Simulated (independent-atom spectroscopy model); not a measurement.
Calculated thin-foil intensities (RBEB ionisation, xraylib yields and rates) for an ideal detector. Only a fixed set of main lines is modelled (Kα, Kβ; from Sc Lℓ, Lη, Lα, Lβ1-4,6,15, Lγ1-3; from Gd Mα and Mβ, which are rough), and Siegbahn partners within 80 eV are merged at their weighted mean. Lines under 0.5 % are left out. Conditions: 200 keV beam, spectrum up to 20 keV.

Question: Every element of the compound shows at least one peak. Which elements are present, and in what ratio?

```csv
energy (keV),relative intensity
3.313,18.1
3.485,3.8
3.590,2.1
3.780,1.3
3.795,1.3
3.936,100.0
4.221,45.0
4.285,33.6
4.292,18.5
4.371,0.81
4.453,0.68
4.508,14.0
4.620,15.0
4.690,6.0
4.803,6.4
4.935,5.1
5.031,17.2
5.065,4.0
5.281,2.3
5.489,7.6
5.497,1.1
5.549,1.3
5.593,1.7
5.851,2.8
6.327,1.3
6.610,0.68
```

In this model the signal per atom, relative to the largest, is 1.00 for the peak at 3.313, 0.923 for the peak at 3.936, 0.931 for the peak at 4.285, 0.955 for the peak at 5.031.

Answer: Cs₂KPrI₆. Assignments: 3.313 K Kα1,2, 3.485 I Lℓ, 3.590 K Kβ1,3, 3.780 I Lη, 3.795 Cs Lℓ, 3.936 I Lα1,2, 4.221 I Lβ1, 4.285 Cs Lα1,2, 4.292 I Lβ3,4, 4.371 I Lβ6, 4.453 Pr Lℓ, 4.508 I Lβ2,15, 4.620 Cs Lβ1, 4.690 Cs Lβ3,4, 4.803 I Lγ1, 4.935 Cs Lβ2,15, 5.031 Pr Lα1,2, 5.065 I Lγ2,3, 5.281 Cs Lγ1, 5.489 Pr Lβ1, 5.497 Pr Lβ4, 5.549 Cs Lγ2,3, 5.593 Pr Lβ3, 5.851 Pr Lβ2,15, 6.327 Pr Lγ1, 6.610 Pr Lγ2,3. Intensity over signal per atom gives K 18.1/1.00 ≈ 18, I 100.0/0.923 ≈ 110, Cs 33.6/0.931 ≈ 36, Pr 17.2/0.955 ≈ 18, in the ratio 1 : 6 : 2 : 1.
